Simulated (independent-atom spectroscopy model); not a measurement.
# LuFe₂Si₂: ion backscattering

Material: LuFe₂Si₂, density 7.934 g/cm³ (from a DFT-relaxed cell). Simulated ion backscattering from a thin film (Rutherford cross sections with L'Ecuyer screening, mean atomic weights, no energy loss or resonances); ideal resolution, and atoms about as light as the ion give no peak.

Conditions: 2 MeV ⁴He ions, scattering angle 150°.

```
energy (keV)  assignment  relative intensity  kinematic factor  cross section (b/sr)
        1170          Si                 7.6            0.5852                 0.281
        1530          Fe                26.9            0.7649                 0.993
        1836          Lu               100.0            0.9182                  7.39
```

Q: How do the shares of the listed intensity compare with the atomic fractions?

A: Lu: 74.3 % of the intensity, 20.0 % of the atoms; Fe: 20.0 % of the intensity, 40.0 % of the atoms; Si: 5.7 % of the intensity, 40.0 % of the atoms. The Rutherford cross section grows roughly as Z².
